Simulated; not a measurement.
TiC2 in space group P-3m1 (No. 164; Ti on 1a, C on 2d) under volume change, plane-wave PAW PBEsol, shape and atoms relaxed at each volume.

```
V (Å³/atom)  E − E(relaxed) (meV/atom)  P (GPa)
-----------  -------------------------  -------
7.317                             55.6    26.40
7.558                             23.5    16.36
7.799                              5.6     7.64
8.040                              0.0     0.00
8.282                              5.1    -6.64
8.523                             19.5   -12.33
8.764                             41.8   -17.11
```

Task: What does a third-order Birch–Murnaghan fit give for V₀, B₀ and B′?

Result: V₀ = 8.04 Å³/atom, B₀ = 235 GPa, B′ = 3.8.

The start of the workflow was typed in or built on a structure type; neither database checked (COD, Materials Project) lists it. Its standing as an ambient phase is unchecked. The PBEsol relaxation kept the symmetry of its start; whether a distortion lowers the energy is not shown. The run is not spin-polarised. Its formation energy is positive at this level, so the cell may be metastable or incomplete.

Potentials: the earlier of the program's two PAW sets. The files were generated under PBE; for other functionals the program regenerates the frozen cores, and for LDA and PBEsol the local potential too.
